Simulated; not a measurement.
## NaTl-type CmCo

Method: PBEsol, scalar-relativistic; collinear spin; PAW, 420 eV, Γ-centred 8×8×8 mesh, 0.05 eV Gaussian smearing; PAW files: the program's generated set soft_2.

```xyz
4
Lattice="0.0000 3.3810 3.3810 3.3810 0.0000 3.3810 3.3810 3.3810 0.0000" Properties=species:S:1:pos:R:3 pbc="T T T"
Cm    5.0716    5.0716    5.0716
Cm    3.3810    3.3810    3.3810
Co    0.0000    0.0000    0.0000
Co    1.6905    1.6905    1.6905
```

The start was a prototype's sites filled with these elements, not a measured cell.

Magnetic state: ferrimagnetic, site spin moments Cm 6.54; Co -1.41 μB.

The pressure at this geometry is -10.5 GPa.

Which orbitals carry the states at the Fermi level, and how many states are there?

Within 0.1 eV of it: Co 3d 61 %, Cm 6d 19 %, Cm 5f 16 % (shares among the projected shells; no valence p shell of Co is among them; no valence p shell of Cm is among them). The density of states at the Fermi level is about 7 states/eV per cell, averaged over 0.3 eV.

Density of states (tetrahedra, averaged over 0.3 eV; states/eV per cell of 4 atoms; energy in eV from the Fermi level):

| E (eV) | DOS |
| --- | --- |
| -6.40 | 0.0 |
| -6.10 | 0.1 |
| -5.80 | 0.2 |
| -5.50 | 0.2 |
| -5.20 | 0.3 |
| -4.90 | 0.3 |
| -4.60 | 0.4 |
| -4.30 | 0.6 |
| -4.00 | 0.8 |
| -3.70 | 1.8 |
| -3.40 | 3.7 |
| -3.10 | 3.9 |
| -2.80 | 20.4 |
| -2.50 | 14.1 |
| -2.20 | 21.4 |
| -1.90 | 11.5 |
| -1.60 | 7.0 |
| -1.30 | 11.7 |
| -1.00 | 6.5 |
| -0.70 | 6.9 |
| -0.40 | 8.5 |
| -0.10 | 7.6 |
| 0.20 | 6.9 |
| 0.50 | 6.1 |
| 0.80 | 11.1 |
| 1.10 | 7.8 |
| 1.40 | 10.9 |
| 1.70 | 12.6 |
| 2.00 | 5.6 |
| 2.30 | 4.3 |
| 2.60 | 2.7 |
| 2.90 | 5.5 |
| 3.20 | 4.0 |
| 3.50 | 3.0 |
| 3.80 | 2.4 |
| 4.10 | 2.5 |

Without a U the 5f levels of Cm lie too near the Fermi level, so their share of the states there, and what hangs on it, is overstated. Scalar-relativistic only: spin–orbit splittings of the heavy atoms' levels are missing. The run wasn't fully tested for a lower electronic state. Site moments are of spin, integrated over atomic spheres. The antiparallel order was set by the start and isn't a prediction.

Cost: the run behind this (4 atoms in its input, 2 SCF iterations) needed 12 s of wall time on 4 threads (processor not recorded). The program was a development build.
